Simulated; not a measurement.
An input:

Input:
```yaml
crystal:
  lattice:
    - [3.8409177453, 0.0, 0.0]
    - [-1.9204588727, 3.3263323413, 0.0]
    - [0.0, 0.0, 6.5273494991]
  atoms:
    - { symbol: Sn, position: [0.0, 0.0, 0.0] }
    - { symbol: Se, position: [0.6666666667, 0.3333333333, 0.7589092365] }
    - { symbol: Se, position: [0.3333333333, 0.6666666667, 0.2410907635] }
kpoints:
  mp_grid: { grid: [8, 8, 5] }
  band_path:
    path:
      - [[0.0, 0.0, 0.0], [0.5, 0.0, 0.0], [0.3333333333, 0.3333333333, 0.0], [0.0, 0.0, 0.0], [0.0, 0.0, 0.5], [0.5, 0.0, 0.5], [0.3333333333, 0.3333333333, 0.5], [0.0, 0.0, 0.5]]  # Γ-M-K-Γ-A-L-H-A
      - [[0.5, 0.0, 0.5], [0.5, 0.0, 0.0]]  # L-M
      - [[0.3333333333, 0.3333333333, 0.5], [0.3333333333, 0.3333333333, 0.0]]  # H-K
      - [VBM, CBM]
    npoints: 12
hamiltonian:
  xc: r2scan
  pseudopotentials: { kind: paw }
scf:
  n_extra_bands: 8
  convergence: { dr2_threshold: 0.0000000001 }
  occupations: { method: fixed }
checkpoint: { write: static.run }
output:
  forces: true
  stress: true
  eigenvalues: true
  cutoff_correction: 700 eV
  dos:
    e_range: [-15.0, 12.0]
    de: 0.05
    nscf_kmesh: { grid: [13, 13, 7] }
    projected: { site_lists: { cell: [Se, Sn] } }
```

How many symmetry operations and irreducible k-points will the run report?

12 operations, 40 of 320 k-points.

With a cutoff of 500 eV, how many plane waves at Γ?

2057.

It took roughly 70 core-seconds on shared server cores.

Space group P-3m1 (CdI2 type). The cell was relaxed with r²SCAN under the symmetry of its start. A crystal of weakly bound layers computed without a dispersion correction: the cell and the soft elastic constants depend strongly on that. Spin–orbit coupling is left out wherever it is not named.

Potentials: the later of the program's two PAW sets.

The program is a plane-wave DFT code.
